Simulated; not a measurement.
# What a strained BiTe layer does to its nuclei

Cell: a structure deposited in the COD whose atoms were relaxed with PBE, the cell held.

```
CELL_PARAMETERS angstrom
4.42200 0.00000 0.00000
-2.21100 3.82956 0.00000
0.00000 0.00000 24.05000
ATOMIC_POSITIONS crystal
Bi 0.00000 0.00000 0.12477
Bi 0.00000 0.00000 0.87523
Bi 0.33333 0.66667 0.29162
Bi 0.66667 0.33333 0.70838
Bi 0.66667 0.33333 0.46495
Bi 0.33333 0.66667 0.53505
Te 0.33333 0.66667 0.05359
Te 0.66667 0.33333 0.94641
Te 0.66667 0.33333 0.20872
Te 0.33333 0.66667 0.79128
Te 0.00000 0.00000 0.36360
Te 0.00000 0.00000 0.63640
```

Atoms are numbered from 1 in the order listed; like atoms form one site, named after its first atom.

Method: Kohn–Sham DFT, PBE, plane waves and PAW, scalar-relativistic, 420 eV cutoff, Γ-centred 11×11×2 k-points, Fermi–Dirac smearing 0.05 eV.

The cell is stretched along z (the third Cartesian axis of the run's cell), x and y held, and the ions relax again each time.

4 of the 6 sets of like atoms are followed.

```
strain along z (%)  Bi1: V along z (10²¹ V/m²)  Bi3: V along z (10²¹ V/m²)  Te9: V along z (10²¹ V/m²)  Te11: V along z (10²¹ V/m²)
                -3                           ?                           ?                           ?                            ?
                -2                        0.30                        2.04                        6.95                        -0.18
                -1                        0.57                        2.37                        7.55                         0.16
                 0                        0.77                        2.62                        8.10                         0.40
                +1                        0.91                        2.81                        8.54                         0.61
                +2                        1.00                        3.01                        9.09                         0.78
                +3                        1.03                        3.09                        9.50                         0.83
```

Problem. Estimate the row at -3 % from the others.

Solution. Bi1: -0.03; Bi3: 1.65; Te9: 6.29; Te11: -0.56. Worked for Bi1: a straight line through the other 6 rows has a slope of 0.145 × 10²¹ V/m² per per cent of strain and gives 0.26 at -3 %, against -0.03 from the run; over all rows the step per per cent runs from 0.33 at the compressed end to 0.033 at the stretched end, so the response isn't a straight line. Worked for Bi3: a straight line through the other 6 rows has a slope of 0.211 × 10²¹ V/m² per per cent of strain and gives 1.92 at -3 %, against 1.65 from the run; over all rows the step per per cent runs from 0.39 at the compressed end to 0.087 at the stretched end, so the response isn't a straight line.

Spin–orbit coupling is left out, which by the program's warning shifts gradients at and beside heavy atoms such as Bi by some per cent, and by up to a factor of two. With a gap of 0.16 eV under a smearing of 0.05 eV the band edges are partly filled, so small gradients can hang on the smearing and the k-mesh.

Run times: 7 timed runs behind this (inputs of 12 atoms) took 72 s to 1.9 min of wall time each (median 84 s), on 4 threads of Intel Xeon Platinum 8259CL (Skylake/Cascade Lake). Launch command: `dft run input.yaml --threads 4 --pin off --max-ram 8192MiB --backend cpu --events-out ev --progress --plain --runs-dir out`. The hosts were shared, and the program was a development build.
